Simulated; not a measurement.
A generated cell, not matched to a known phase here, of AlAg: C2/m (No. 12), mS20; a = 12.7926 Å, b = 4.3187 Å, c = 7.4412 Å, α = 90.00°, β = 124.02°, γ = 90.00°; Ag 2a (0.000, 0.000, 0.000); Ag 4i (0.260, 0.000, 0.259); Ag 4i (0.110, 0.000, 0.448); Al 2d (0.000, 0.500, 0.500); Al 4i (0.346, 0.500, 0.153); Al 4i (0.118, 0.500, 0.236). Method: PBEsol (plane waves to 420 eV, PAW, scalar-relativistic). Element references, the lowest calculated here: Ag (Fm-3m), Al (Fm-3m).

Total energies (eV/atom, σ → 0; comparable only within this code, potentials and settings):

| phase | E (eV/atom) |
|---|---|
| AlAg (C2/m) | -4023.457 |
| Ag (Fm-3m) | -7522.250 |
| Al (Fm-3m) | -524.548 |

What is the formation energy of this C2/m form of AlAg from the elements?

E_f = -4023.457 − [1 × (-524.548) + 1 × (-7522.250)] / 2 = -0.06 eV/atom (-0.1 eV per formula unit).

A lower structure of this composition may exist.

Static energies, no anion corrections, no zero-point energy. Values are rounded to 0.01 eV/atom. Not shown to be the ambient phase of their composition (a lower form may be missing, and a cell relaxed within its start's symmetry can be a saddle point): AlAg (C2/m). The compounds carry no spin polarisation.
